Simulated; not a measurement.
ScS:
```
CELL_PARAMETERS angstrom
      0.00000     2.60451     2.60451
      2.60451     0.00000     2.60451
      2.60451     2.60451     0.00000
ATOMIC_POSITIONS crystal
  Sc 0.50000 0.50000 0.50000
  S  0.00000 0.00000 0.00000
```

Relaxed with r²SCAN. Special points in fractions of this cell's reciprocal vectors: Γ (0.000, 0.000, 0.000); X (0.500, 0.000, 0.500); U (0.625, 0.250, 0.625); K (0.375, 0.375, 0.750); L (0.500, 0.500, 0.500); W (0.500, 0.250, 0.750).

Task: List the band energies nearest the Fermi level at these points for DFT-r²SCAN with PAW potentials.

Result: In eV from the Fermi level; about four levels below and three above (degenerate sets whole), none deeper than 8.9 eV; points with the same levels are listed once.

```csv
k,below,above
Γ,-3.47 -3.47 -3.47 -0.35 -0.35 -0.35,0.18 0.18 2.91
X,-6.89 -4.73 -4.73 -2.21,1.04 2.26 2.26
U,-6.58 -6.33 -5.14 -0.50,1.93 2.10 2.40
L,-7.96 -5.43 -5.43,1.74 1.74 2.00
W,-6.24 -6.24 -5.86,0.76 0.76 1.97
```

Space group Fm-3m (rock salt). The first step of the workflow began from a Materials Project structure, measured or hypothetical; the Crystallography Open Database files this formula in space group No. 225, but the cells were not matched. Whether it is the stable phase at ambient conditions was not checked. The cell was relaxed with r²SCAN under the symmetry of its start; whether a distortion lowers the energy is not shown. The run is not spin-polarised. With an odd number of electrons in the cell and no spin polarisation, the count alone makes it a metal.

Potentials: the later of the program's two PAW sets.
